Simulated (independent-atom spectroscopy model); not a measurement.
**X-ray reflectivity of TiO₂ / Ni / BN / BaTiO₃ / Si**

Calculated: specular X-ray reflectivity by Parratt recursion with Névot-Croce roughness and Henke factors; no beam divergence or background; θ is the grazing angle of incidence, not 2θ. Photon energy 8047.8 eV; layers from the top.

```tsv
layer	density (g/cm³)	thickness (nm)	roughness of its top (nm)
TiO₂	4.17	1.65	0.55
Ni	7.57	2.07	0.55
BN	1.79	3.19	0.66
BaTiO₃	5.47	4.4	0.26
Si	2.33	substrate	0.65
```

(θ (°), log₁₀ R): (0.100, -0.01), (0.150, -0.02), (0.200, -0.04), (0.250, -0.18), (0.300, -0.43), (0.350, -0.87), (0.400, -1.62), (0.450, -2.14), (0.500, -1.68), (0.550, -1.48), (0.600, -1.44), (0.650, -1.50), (0.700, -1.63), (0.750, -1.82), (0.800, -2.07), (0.850, -2.36), (0.900, -2.68), (0.950, -3.00), (1.000, -3.27), (1.050, -3.50), (1.100, -3.74), (1.150, -3.97), (1.200, -4.12), (1.250, -4.13), (1.300, -4.11), (1.350, -4.17), (1.400, -4.33), (1.450, -4.64), (1.500, -5.09), (1.550, -5.10), (1.600, -4.69), (1.650, -4.43), (1.700, -4.29), (1.750, -4.25), (1.800, -4.26), (1.850, -4.33), (1.900, -4.42), (1.950, -4.55), (2.000, -4.69), (2.050, -4.85), (2.100, -5.05), (2.150, -5.28), (2.200, -5.54), (2.250, -5.69), (2.300, -5.62), (2.350, -5.45), (2.400, -5.32), (2.450, -5.24), (2.500, -5.22), (2.550, -5.26), (2.600, -5.33), (2.650, -5.45), (2.700, -5.61), (2.750, -5.81), (2.800, -6.02), (2.850, -6.21), (2.900, -6.32), (2.950, -6.31), (3.000, -6.24), (3.050, -6.17)

The reflectivity stays below one half from 0.3° on. Away from its ends the grid shows 4 minima deeper than 0.02 in log₁₀ R, and log₁₀ R is -6.2 at 3.05°.
